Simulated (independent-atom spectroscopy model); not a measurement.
Calculated: angle-resolved photoelectron peak ratio of a uniform film on a substrate, with effective attenuation lengths from TPP-2M inelastic mean free paths (nominal band gaps) corrected for elastic scattering by the single-scattering albedo, Dirac-Hartree-Slater cross sections, magic-angle geometry in the dipole approximation. Angles are from the surface normal. Film LiF (2.35 g/cm³) on SiC (3.21 g/cm³), photon energy 1486.7 eV, peaks F 1s (film) and C 1s (substrate).

Attenuation lengths: 3.07 nm for the film peak in the film, 4.34 nm for the substrate peak in the film and 2.32 nm in the substrate.

Q: The model is R = R∞·[1 − exp(−d/(L_f cos θ))]/exp(−d/(L_s cos θ)), with L_f and L_s the lengths of the film and substrate peaks in the film, and R∞ = 6.694 the ratio of the two bulk signals. How thick is the film?

```
emission angle (°)  film/substrate ratio
                 0                  10.6
                10                  10.8
                20                  11.5
                30                  12.9
                40                  15.5
                45                  17.5
                50                  20.4
                55                  24.8
```

A: d = 3.6 nm. At normal emission 1 − exp(−d/L_f) = 0.690 and exp(−d/L_s) = 0.436, which gives R ≈ 10.6.
